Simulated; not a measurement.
Input file for the program:

Input:
```yaml
crystal:
  lattice:
    - [1.3769359579, 0.794974346, 6.6550031062]
    - [-1.3769359579, 0.794974346, 6.6550031062]
    - [0.0, -1.5899486919, 6.6550031062]
  atoms:
    - { symbol: Re, position: [0.0, 0.0, 0.0] }
    - { symbol: Re, position: [0.2222247192, 0.2222247192, 0.2222247192] }
    - { symbol: Re, position: [0.7777752808, 0.7777752808, 0.7777752808] }
kpoints:
  mp_grid: { grid: [17, 17, 17] }
basis: { xc_grid: 2 }
hamiltonian:
  xc: pbesol
  pseudopotentials: { kind: paw }
scf:
  occupations: { method: gaussian, width: 0.1 }
relax:
  f_tol: 0.01
  max_steps: 60
  cell: { stress_tol: 0.015 }
output: { eigenvalues: true }
```

Output (shortened):

```
basis.fft_grid_basis auto: the FFT boxes are laid along the combinations [[1, 0, -1], [0, 1, -1], [0, 0, 1]] of the cell's own vectors, 2.754, 2.754 and 6.842 …
Pseudopotential: Re, paw, valence charge 15
Functional definition: PBEsol
Crystal: 3 atoms, lattice volume = 43.709 Å³
Basis set: ecut = 420 eV, 863 PW (Γ), FFT grids on a1−a3, a2−a3, a3, exchange–correlation on 40×40×96 points (8 copies of the dense FFT grid, shifted against one another)
Bands: 27, of which v1, the nominal top of the filled ones, is band 23 counted from 1 (22 counted from 0)
Symmetry: 12 space group operations
Space group: R-3m (ITA 166), of the structure as read, at distance tolerance 3.5e-5 Å
k-points: 489 of 4913
SCF iter   1: F=—  HF=-32211.711264 eV  |F-HF|=—  |Δ(HF+E_count)|=         —  Δρ=7.75e-3  dr2=7.57e-3  ethr=1.77e-3  ⟨swp⟩=5.1  Hψ=50846  notcnv=0
preconditioner: auto → Kerker (q_TF=auto, 2.742 Å⁻¹)
SCF iter   2: F=—  HF=-32211.713132 eV  |F-HF|=—  |Δ(HF+E_count)|=   1.87e-3  Δρ=4.45e-3  dr2=2.73e-3  ethr=1.68e-5  ⟨swp⟩=1.6  Hψ=18944  notcnv=0
SCF iter   3: F=—  HF=-32211.713689 eV  |F-HF|=—  |Δ(HF+E_count)|=   5.57e-4  Δρ=3.12e-4  dr2=3.11e-5  ethr=6.06e-6  ⟨swp⟩=2.2  Hψ=18148  notcnv=0
SCF iter   4: F=—  HF=-32211.713687 eV  |F-HF|=—  |Δ(HF+E_count)|=   2.45e-6  Δρ=5.07e-5  dr2=7.68e-7  ethr=6.91e-8  ⟨swp⟩=2.2  Hψ=21714  notcnv=0
iter 5 did not close the SCF: its close was put off for the readings that it lacked (scf_convergence_deferred on its scf_iter line)
SCF iter   5: F=-32211.713687 eV  HF=-32211.713687 eV  |F-HF|=2.14e-8  |Δ(HF+E_count)|=   1.01e-7  Δρ=1.36e-5  dr2=5.40e-8  ethr=1.71e-9  ⟨swp⟩=2.1  Hψ=20279  notcnv=0
SCF iter   6: F=-32211.713687 eV  HF=-32211.713687 eV  |F-HF|=3.35e-10  |Δ(HF+E_count)|=   5.55e-9  Δρ=1.55e-6  dr2=8.20e-10  ethr=1.20e-10  ⟨swp⟩=2.9  Hψ=44371  notcnv=0
SCF 1 converged in 6 iterations: F = -32211.713687 eV  dr2 = 8.20e-10
relax step   1: F+E_penalty+E_count = -32211.71368691 eV  Δ(F+E_penalty+E_count) = +0.000e0 eV  max|allowed force component| = 2.612e-3 eV/Å  Δτ_max = 0.0000 Å  P = -0.182 GPa  Ω = 43.709 Å³  (6 SCF iters, dr2 threshold 1.00e-7 eV, accepted)
Crystal: 3 atoms, lattice volume = 43.634 Å³
iter 1 solved again at ethr=3.14e-8 eV; its pass at ethr=3.10e-3 eV (dr2=1.41e-5 eV) is discarded
SCF iter   1: F=—  HF=-32211.713677 eV  |F-HF|=—  |Δ(HF+E_count)|=         —  Δρ=2.76e-4  dr2=2.36e-5  ethr=3.14e-8  ⟨swp⟩=3.0  Hψ=69911  notcnv=0
preconditioner: auto → Kerker (q_TF=auto, 2.742 Å⁻¹)
SCF iter   2: F=—  HF=-32211.713674 eV  |F-HF|=—  |Δ(HF+E_count)|=   2.23e-6  Δρ=1.56e-4  dr2=7.99e-6  ethr=3.14e-8  ⟨swp⟩=1.1  Hψ=13295  notcnv=0
iter 3 did not close the SCF: its close was put off for the readings that it lacked (scf_convergence_deferred on its scf_iter line)
SCF iter   3: F=-32211.713671 eV  HF=-32211.713671 eV  |F-HF|=2.16e-8  |Δ(HF+E_count)|=   2.86e-6  Δρ=1.72e-5  dr2=6.60e-8  ethr=1.78e-8  ⟨swp⟩=2.1  Hψ=18254  notcnv=0
iter 4 did not close the SCF: its close was put off for the readings that it lacked (scf_convergence_deferred on its scf_iter line)
SCF iter   4: F=-32211.713671 eV  HF=-32211.713671 eV  |F-HF|=1.86e-10  |Δ(HF+E_count)|=   1.23e-8  Δρ=1.83e-6  dr2=6.94e-10  ethr=1.47e-10  ⟨swp⟩=2.5  Hψ=22608  notcnv=0
iter 5 did not close the SCF: its close was put off for the readings that it lacked (scf_convergence_deferred on its scf_iter line)
SCF iter   5: F=-32211.713671 eV  HF=-32211.713671 eV  |F-HF|=7.28e-12  |Δ(HF+E_count)|=  5.09e-11  Δρ=3.20e-7  dr2=2.72e-11  ethr=1.54e-12  ⟨swp⟩=2.6  Hψ=23038  notcnv=0
SCF iter   6: F=-32211.713671 eV  HF=-32211.713671 eV  |F-HF|=7.28e-12  |Δ(HF+E_count)|=  7.28e-12  Δρ=5.92e-8  dr2=1.38e-12  ethr=1.00e-12  ⟨swp⟩=1.0  Hψ=28512  notcnv=0
SCF 2 converged in 6 iterations: F = -32211.713671 eV  dr2 = 1.38e-12
relax step   2: F+E_penalty+E_count = -32211.71367148 eV  Δ(F+E_penalty+E_count) = +1.542e-5 eV  max|allowed force component| = 8.812e-4 eV/Å  Δτ_max = 0.0002 Å  P = +0.480 GPa  Ω = 43.634 Å³  energy of the carried Pulay correction = +7.157e-5 eV  (6 SCF …
Crystal: 3 atoms, lattice volume = 43.688 Å³
iter 1 solved again at ethr=1.09e-8 eV; its pass at ethr=3.10e-3 eV (dr2=4.91e-6 eV) is discarded
SCF iter   1: F=—  HF=-32211.713743 eV  |F-HF|=—  |Δ(HF+E_count)|=         —  Δρ=1.63e-4  dr2=8.16e-6  ethr=1.09e-8  ⟨swp⟩=3.0  Hψ=70036  notcnv=0
preconditioner: auto → Kerker (q_TF=auto, 2.742 Å⁻¹)
SCF iter   2: F=—  HF=-32211.713743 eV  |F-HF|=—  |Δ(HF+E_count)|=   1.10e-7  Δρ=9.21e-5  dr2=2.76e-6  ethr=1.09e-8  ⟨swp⟩=1.1  Hψ=13258  notcnv=0
SCF iter   3: F=—  HF=-32211.713742 eV  |F-HF|=—  |Δ(HF+E_count)|=   1.02e-6  Δρ=1.02e-5  dr2=2.25e-8  ethr=6.13e-9  ⟨swp⟩=2.2  Hψ=18311  notcnv=0
SCF iter   4: F=—  HF=-32211.713742 eV  |F-HF|=—  |Δ(HF+E_count)|=   4.21e-9  Δρ=1.13e-6  dr2=2.74e-10  ethr=5.01e-11  ⟨swp⟩=2.5  Hψ=22676  notcnv=0
SCF iter   5: F=—  HF=-32211.713742 eV  |F-HF|=—  |Δ(HF+E_count)|=  4.73e-11  Δρ=1.92e-7  dr2=9.03e-12  ethr=1.00e-12  ⟨swp⟩=2.1  Hψ=21931  notcnv=0
SCF iter   6: F=-32211.713742 eV  HF=-32211.713742 eV  |F-HF|=1.09e-11  |Δ(HF+E_count)|=  7.28e-12  Δρ=3.88e-8  dr2=5.07e-13  ethr=1.00e-12  ⟨swp⟩=5.0  Hψ=52588  notcnv=0
SCF 3 converged in 6 iterations: F = -32211.713742 eV  dr2 = 5.07e-13
relax step   3: F+E_penalty+E_count = -32211.71374171 eV  Δ(F+E_penalty+E_count) = -5.480e-5 eV  max|allowed force component| = 1.006e-3 eV/Å  Δτ_max = 0.0001 Å  P = +0.004 GPa  Ω = 43.688 Å³  energy of the carried Pulay correction = +2.025e-5 eV  (6 SCF iters, accepted)
Crystal: 3 atoms, lattice volume = 43.688 Å³
iter 1 solved again at ethr=2.10e-8 eV; its pass at ethr=3.10e-3 eV (dr2=9.45e-6 eV) is discarded
SCF iter   1: F=—  HF=-32211.713718 eV  |F-HF|=—  |Δ(HF+E_count)|=         —  Δρ=2.54e-6  dr2=3.78e-10  ethr=2.10e-8  ⟨swp⟩=3.9  Hψ=88311  notcnv=0
preconditioner: auto → Kerker (q_TF=auto, 2.742 Å⁻¹)
SCF iter   2: F=—  HF=-32211.713722 eV  |F-HF|=—  |Δ(HF+E_count)|=   3.63e-6  Δρ=1.32e-6  dr2=1.02e-10  ethr=1.00e-12  ⟨swp⟩=2.9  Hψ=29886  notcnv=0
SCF iter   3: F=—  HF=-32211.713722 eV  |F-HF|=—  |Δ(HF+E_count)|=    0.00e0  Δρ=3.44e-7  dr2=5.85e-12  ethr=1.00e-12  ⟨swp⟩=1.0  Hψ=13203  notcnv=0
iter 4 did not close the SCF: its close was put off for the readings that it lacked (scf_convergence_deferred on its scf_iter line)
SCF iter   4: F=-32211.713722 eV  HF=-32211.713722 eV  |F-HF|=0.00e0  |Δ(HF+E_count)|=  7.28e-12  Δρ=3.71e-8  dr2=2.26e-13  ethr=1.00e-12  ⟨swp⟩=1.0  Hψ=13203  notcnv=0
iter 5 did not close the SCF: its close was put off for the readings that it lacked (scf_convergence_deferred on its scf_iter line)
SCF iter   5: F=-32211.713722 eV  HF=-32211.713722 eV  |F-HF|=7.28e-12  |Δ(HF+E_count)|=  3.64e-12  Δρ=5.14e-9  dr2=5.71e-15  ethr=1.00e-12  ⟨swp⟩=1.0  Hψ=13203  notcnv=0
iter 6 did not close the SCF: its close was put off for the readings that it lacked (scf_convergence_deferred on its scf_iter line)
SCF iter   6: F=-32211.713722 eV  HF=-32211.713722 eV  |F-HF|=3.64e-12  |Δ(HF+E_count)|=  7.28e-12  Δρ=1.06e-9  dr2=3.35e-16  ethr=1.00e-12  ⟨swp⟩=1.0  Hψ=13203  notcnv=0
iter 7 did not close the SCF: its close was put off for the readings that it lacked (scf_convergence_deferred on its scf_iter line)
SCF iter   7: F=-32211.713722 eV  HF=-32211.713722 eV  |F-HF|=1.09e-11  |Δ(HF+E_count)|=    0.00e0  Δρ=4.36e-10  dr2=6.71e-17  ethr=1.00e-12  ⟨swp⟩=1.0  Hψ=13203  notcnv=0
SCF iter   8: F=-32211.713722 eV  HF=-32211.713722 eV  |F-HF|=7.28e-12  |Δ(HF+E_count)|=  1.09e-11  Δρ=1.72e-10  dr2=1.06e-17  ethr=1.00e-12  ⟨swp⟩=1.0  Hψ=28385  notcnv=0
SCF 4 converged in 8 iterations: F = -32211.713722 eV  dr2 = 1.06e-17
relax step   4: F+E_penalty+E_count = -32211.71372165 eV  Δ(F+E_penalty+E_count) = +2.006e-5 eV  max|allowed force component| = 1.006e-3 eV/Å  Δτ_max = 0.0000 Å  P = +0.004 GPa  Ω = 43.688 Å³  stress off target by 9.70e-3 GPa  SCF on the basis re-selected at …
basis re-selected at this cell: Δ(F+E_penalty+E_count) = +2.006e-5 eV, ΔP =  0.000 GPa vs the last step
the relaxation is at rest under the 12 symmetry operations that the run kept from its start: a minimum is not shown …
SCF converged after 8 iterations
Stability not checked: this state was not tested for a lower state beside it, because too few of the mixer's solves of this state at the end of the SCF gave a …
Free energy (F): -32211.713722 eV
Harris-Foulkes:  -32211.713722 eV  (|F-HF|=7.28e-12)
Internal energy: -32211.701740 eV  (E = F + TS)
E sigma→0 (E₀):  -32211.707731 eV
Entropy (-TS):   -0.011981 eV (-3.994 meV/atom)
Fermi energy:    24.175513 eV
--- Per-component energies (eV) ---
  E_band       = -209.485839
  E_kinetic    = 1626.314869
  E_local      = -2253.466767  (includes V_loc(G=0)·N_el)
  E_nonlocal   = 152.300644
  E_hartree    = 807.853152
  E_xc         = -1204.840342
  E_vxc        = -913.536565  (∫ρ·V_xc dr)
  E_paw        = -25592.826232  (= ΣΔE_a)
  E_vpaw       = -436.804091  (= ΣTr[D̂ρ^β])
  E_aug_tail   = -0.000233  (compensation charges beyond the density's cutoff)
  E_ewald      = -5747.736616
  E_core_change = 0.699785  (= ΣΔE_core)
  E_smearing   = -0.011981  (= −TS)
  E_closure    = 0.000000  (closes the sum)
  Σ components = -32211.713722   (vs F -32211.713722, Δ=0.00e0)
  [band-id]    e_kinetic+e_local+e_nonlocal+2·e_hartree+e_vxc+e_vpaw+e_augmentation_tail = -209.485839   (vs E_band -209.485839, Δ=-1.48e-7)
--- Forces (eV/Å), atoms counted from 1 ---
  atom   1  Re     0.00000000     0.00000000     0.00000000
  atom   2  Re     0.00000000     0.00000000    -0.00100610
  atom   3  Re     0.00000000     0.00000000     0.00100610
  max |Σ_I F_I| component: 0.00e0 eV/Å
--- Stress (GPa, compression-positive) ---
        0.001273       0.000000       0.000000
        0.000000       0.001273       0.000000
        0.000000       0.000000       0.009695
  P = ⅓ Tr σ = 0.0041 GPa (0.041 kbar)
--- Band table (eV; the first three rows and the last of 489) ---
  k-point 0: bands = ["-55.6651", "-55.5612", "-55.5241", "-17.9024", "-17.8633", "-17.0911", "-17.0911", "-17.0171", "-17.0171", "-16.8992", "-16.8992", "-16.8845", "14.1547", "17.2403", "17.2970", "22.1935", "22.1935", "22.3686", "22.4084", "22.5487", …
  k-point 1: bands = ["-55.6617", "-55.5590", "-55.5219", "-17.9064", "-17.8485", "-17.1203", "-17.1001", "-17.0436", "-17.0260", "-16.9337", "-16.9043", "-16.8905", "14.3026", "17.3708", "17.4537", "21.8507", "22.0070", "22.2302", "22.3042", "22.4474", …
  k-point 2: bands = ["-55.6520", "-55.5526", "-55.5156", "-17.9064", "-17.8217", "-17.2036", "-17.1256", "-17.1155", "-17.0513", "-17.0312", "-16.9190", "-16.9076", "14.7306", "17.7364", "17.8927", "21.1647", "21.4402", "21.8848", "22.2247", "22.6162", …
  k-point 488: bands = ["-55.6507", "-55.5862", "-55.5057", "-18.1793", "-17.2645", "-17.2291", "-17.1375", "-17.1200", "-16.9896", "-16.9801", "-16.9451", "-16.9303", "15.4822", "15.5943", "17.5412", "21.6965", "21.8477", "22.1218", "22.3574", "22.5889", …
--- Relaxed structure (3 steps of the walk, 2 accepted, 1 SCFs on fresh bases) ---
  F+E_penalty+E_count = -32211.71372165 eV   max|allowed force component| = 1.006e-3 eV/Å   (the final SCF, on the basis selected at the relaxed cell)
  cell:  # Å, volume = 43.6875 Å³
    - [1.3763877556459856, 0.7946578412481867, 6.657102570247297]
    - [-1.3763877556459856, 0.7946578412481867, 6.657102570247297]
    - [0.0, -1.5893156824463563, 6.657102570253267]
  atoms:
    - { symbol: Re, position: [0.0, 0.0, 0.0] }
    - { symbol: Re, position: [0.22221830360570655, 0.22221830360570655, 0.22221830360570657] }
    - { symbol: Re, position: [0.7777816963942935, 0.7777816963942935, 0.7777816963942935] }
```

Cost: roughly 2.0 core-minutes on shared cores.

The first step of the workflow began from a Materials Project structure, measured or hypothetical; the Crystallography Open Database copy checked does not list it. It is not the phase usual at ambient conditions (space group No. 194). Symmetry was held in the PBEsol relaxation; its stability against distortions is not shown here. The run is not spin-polarised. Spin–orbit coupling is left out wherever it is not named.

Potentials: the later of the program's two PAW sets.

The program is a plane-wave DFT code.
